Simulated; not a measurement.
In PBE in a plane-wave PAW code, TeMo in the CsCl type structure (Pm-3m) relaxes to a = 3.336 Å. Against the elements it lies at 0.35 eV/atom, with no fitted shifts.

Electronic character: metallic (no gap). Gap from PBE with spin–orbit coupling: none (metallic).

An equation-of-state fit gives a bulk modulus of 155 GPa.

The start of the workflow was typed in or built on a structure type; neither database checked (COD, Materials Project) lists it. Its standing as an ambient phase is unchecked. Symmetry was held in the PBE relaxation; whether a distortion lowers the energy is not shown. The run is not spin-polarised. Its formation energy is positive at this level, so the cell may be metastable or incomplete. The references are the lowest solids computed at this level, not always the standard phases. Spin–orbit coupling is left out wherever it is not named.

Potentials: the later of the program's two PAW sets.
